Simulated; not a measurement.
**Al2C3 and its competing phases**

The calculation used DFT PBE, scalar-relativistic, plane waves, PAW. Settings: cutoff 420 eV, Γ-centred meshes spaced at most about 0.3 Å⁻¹, and about 0.25 Å⁻¹ or finer for metals (2π included), Gaussian smearing. No spin polarisation.

Formation energies are uncorrected and refer to the elements' standard structures at the same level.

Temperature and zero-point effects are left out. The reference form of C is held partly by dispersion forces, which this level lacks.

The competitors are the elements and 1 reference phase of this chemical system (from databases or known types: Al4C3), relaxed at the same level; other known phases may be missing.

The candidate was reached from: a relaxed cell, shaken at random and relaxed again.

Space group P1 (No. 1). a = 3.113 Å, b = 4.839 Å, c = 6.630 Å, α = 94.93°, β = 94.53°, γ = 91.09°
| atom | site | symmetry | x | y | z |
| --- | --- | --- | --- | --- | --- |
| Al | 1a | 1 | 0.0123 | 0.2101 | 0.8214 |
| Al | 1a | 1 | 0.1158 | 0.4518 | 0.2162 |
| Al | 1a | 1 | 0.5454 | 0.6704 | 0.5747 |
| Al | 1a | 1 | 0.5823 | 0.7580 | 0.9610 |
| C | 1a | 1 | 0.4163 | 0.2040 | 0.4307 |
| C | 1a | 1 | 0.5907 | 0.1738 | 0.0642 |
| C | 1a | 1 | 0.0511 | 0.6348 | 0.7873 |
| C | 1a | 1 | 0.6484 | 0.7444 | 0.2689 |
| C | 1a | 1 | 0.4485 | 0.1096 | 0.6181 |
| C | 1a | 1 | 0.5893 | 0.0431 | 0.2576 |

Question: Where does it stand against these competitors?

Answer: Not stable. Its formation energy is 0.447 eV/atom. The lowest competing mixture at this composition is this:

| phase | space group | source | share of atoms | ΔE_f (eV/atom) |
| --- | --- | --- | --- | --- |
| C | - | element | 0.3000 | -0.0002 |
| Al4C3 | R-3m (No. 166) | COD | 0.7000 | -0.089 |

The lowest database cell of C (-0.0002) lies slightly below the reference, hence the non-zero entry.

The mixture lies at -0.062 eV/atom, and the candidate lies 0.51 eV/atom above it. The candidate matches no cell in the subsets of the Crystallography Open Database and the Materials Project at hand. The margin is far too high for a likely synthesis. It holds C–C units of three or more atoms (shortest 1.36 Å).
